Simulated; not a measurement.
KCaZn4 under compression: one row to predict

The cell was found from a structure generator's guess, not taken from experiment.

These are results of DFT PBE, scalar-relativistic, plane waves, PAW, not measurements. Settings of the last relaxation (6-atom cell): 420 eV, 12×12×4 k points, Gaussian smearing of 0.10 eV, no spin polarisation.

Space group P6/mmm (No. 191). a = 4.615 Å, b = 4.615 Å, c = 8.416 Å, α = 90.00°, β = 90.00°, γ = 120.00°
```
atom  site  symmetry       x       y       z
   K    1a     6/mmm  0.0000  0.0000  0.0000
  Ca    1b     6/mmm  0.0000  0.0000  0.5000
  Zn    4h       3m. 0.6667  0.3333  0.6894
```

The cell was set to several volumes, with shape and atoms relaxed at each where symmetry leaves them free. Pressure is positive in compression, and energies count from the lowest row. No row has a gap on its mesh.

```tsv
row	V (Å³/atom)	P (GPa)	ΔE (meV/atom)
1	22.766	3.76	32.7
2	23.542	?	?
3	24.318	1.59	7.3
4	25.094	0.71	1.7
5	25.871	-0.03	0.0
6	26.647	-0.65	1.6
7	27.423	-1.18	6.1
8	28.458	-1.74	15.7
```

Task: Find B = −V·ΔP/ΔV from rows 4 and 6 and from rows 1 and 3, and from the two its slope B′ and its value B0 at zero pressure.

Result: Rows 4 and 6 give −(25.094 + 26.647)/2 × (-0.65 − (0.71))/(26.647 − 25.094) = 22.7 GPa at a mean pressure of 0.03 GPa. Rows 1 and 3 give −(22.766 + 24.318)/2 × (1.59 − (3.76))/(24.318 − 22.766) = 32.9 GPa at a mean pressure of 2.67 GPa. So B′ = (32.9 − 22.7)/(2.67 − (0.03)) = 3.86 and B0 = 22.7 − 3.86 × (0.03) = 22.6 GPa. A third-order Birch–Murnaghan fit to all the energies gives B0 = 22.7 GPa and B′ = 4.1.

Task: Estimate the pressure and energy of row 2.

Result: From row 5, V0 = 25.871 × (1 + (-0.03)/22.6) = 25.837 Å³/atom. Murnaghan's form P = (B0/B′)·[(V0/V)^B′ − 1] gives (22.6/3.86) × [(25.837/23.542)^3.86 − 1] = 2.53 GPa; the computed pressure is 2.61 GPa, so the estimate is off by -0.08 GPa. The work of compression from row 3, with the mean of the two pressures, gives ΔE = 7.3 + (2.53 + 1.59)/2 × (24.318 − 23.542)/160.2 × 1000 = 17.3 meV/atom (1 eV/Å³ = 160.2 GPa); the computed value is 17.5 meV/atom.

All volumes keep the k mesh of the relaxed cell. Symmetry constrained the relaxation, so the result can be a saddle point.

Time and hardware: 9 of the runs behind this (inputs of 6 atoms; 1 unconverged or failed) lasted 88 s to 3.3 min of wall time each (median 1.9 min), on one thread of Arm Neoverse V1. Of these: PBE fixed-volume relaxation (7 runs), 96 s to 2 min each; PBE cell relaxation, 3.3 min. Launch command: `dft run input.yaml --threads 1 --pin off --max-ram 2560MiB --backend cpu --events-out ev --progress --plain --runs-dir out`. Each time covers all that its run computed. The hosts were shared, so the times are rough. The program was a development build.
